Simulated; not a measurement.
# Si7Ge: how the k-point mesh moves the results

Level of theory: DFT PBE, scalar-relativistic, plane waves, PAW.

```
Si Ge
1.0
     5.46862   -0.05924   -0.01291
    -0.05924    5.48179    0.01296
    -0.01291    0.01296    5.41770
Si Ge
7 1
Direct
  0.24543 0.25529 0.25603
  0.00872 0.52110 0.50157
  0.50811 0.49976 0.98349
  0.48612 0.00082 0.49486
  0.75931 0.25309 0.76847
  0.73170 0.73941 0.23046
  0.27307 0.73215 0.76154
  0.99227 0.97731 0.02040
```

```
plane-wave cutoff : 420 eV
occupation rule   : Gaussian smearing, 0.02 eV
spin treatment    : unpolarised
```

The atoms stay fixed while the k-point mesh is varied. ΔE is the energy extrapolated to zero smearing, less that of the reference run (4×4×4). The cell was strained and its atoms displaced at random, so that forces don't vanish. The meshes are Γ-centred. Pressure is positive in compression.

Times are rough; the reference took 18 s on 2 threads of Intel(R) Xeon(R) Processor @ 2.50GHz (Skylake/Cascade Lake), on a shared host, peak memory 0.47 GiB.

```csv
mesh,ΔE (meV/atom),P (GPa),largest change of a force component (eV/Å),gap on mesh (eV),irreducible points,wall time (s)
1×1×1,1238,10.08,1.163,0.138,1,2.3
2×2×2,103,3.95,0.104,0.150,8,4.3
4×4×4,0.00,3.40,0.000,0.166,36,18
```